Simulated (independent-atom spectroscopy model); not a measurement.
Line intensities are computed for a thin foil, without absorption or detector efficiency. Only a fixed set of main lines is modelled (Kα, Kβ; from Sc Lℓ, Lη, Lα, Lβ1-4,6,15, Lγ1-3; from Gd Mα and Mβ, which are rough), and Siegbahn partners within 80 eV are merged at their weighted mean. Lines under 0.5 % are left out. Conditions: 300 keV beam, spectrum up to 20 keV.

Q: Every element of the compound shows at least one peak. Which elements are present, and in what ratio?

```csv
energy (keV),relative intensity
1.037,4.6
1.068,1.7
1.188,93.0
1.219,39.4
1.291,5.1
2.377,3.7
2.519,1.1
2.696,100.0
2.834,36.4
2.906,8.5
2.923,0.69
3.001,6.7
3.144,2.5
3.364,1.5
4.633,1.8
5.146,0.55
5.228,45.9
5.722,20.2
5.723,3.1
5.829,4.6
6.090,7.6
6.604,3.4
6.894,1.8
9.876,83.6
10.980,12.0
```

In this model the signal per atom, relative to the largest, is 0.930 for the peak at 1.188, 1.00 for the peak at 2.696, 0.919 for the peak at 5.228.

A: NdGe₂Rh₂. Assignments: 1.037 Ge Lℓ, 1.068 Ge Lη, 1.188 Ge Lα1,2, 1.219 Ge Lβ1, 1.291 Ge Lβ3,4, 2.377 Rh Lℓ, 2.519 Rh Lη, 2.696 Rh Lα1,2, 2.834 Rh Lβ1, 2.906 Rh Lβ3,4, 2.923 Rh Lβ6, 3.001 Rh Lβ2,15, 3.144 Rh Lγ1, 3.364 Rh Lγ2,3, 4.633 Nd Lℓ, 5.146 Nd Lη, 5.228 Nd Lα1,2, 5.722 Nd Lβ1, 5.723 Nd Lβ4, 5.829 Nd Lβ3, 6.090 Nd Lβ2,15, 6.604 Nd Lγ1, 6.894 Nd Lγ2,3, 9.876 Ge Kα1,2, 10.980 Ge Kβ1,3. Intensity over signal per atom gives Ge 93.0/0.930 ≈ 100, Rh 100.0/1.00 ≈ 100, Nd 45.9/0.919 ≈ 50, in the ratio 2 : 2 : 1.
